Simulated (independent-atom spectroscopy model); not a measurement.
# Ion backscattering of Cs₂MgFeC₆N₆

Material: Cs₂MgFeC₆N₆, density 2.902 g/cm³ (from a DFT-relaxed cell). Simulated ion backscattering from a thin film (Rutherford cross sections with L'Ecuyer screening, mean atomic weights, no energy loss or resonances); ideal resolution, and atoms about as light as the ion give no peak.

Conditions: 2 MeV ⁴He ions, scattering angle 165°.

| energy (keV) | assignment | relative intensity | kinematic factor | cross section (b/sr) |
| --- | --- | --- | --- | --- |
| 512 | C | 2.9 | 0.2559 | 0.0384 |
| 629 | N | 4.2 | 0.3147 | 0.0557 |
| 1040 | Mg | 2.3 | 0.5202 | 0.183 |
| 1508 | Fe | 11.2 | 0.7540 | 0.894 |
| 1777 | Cs | 100.0 | 0.8883 | 4.01 |
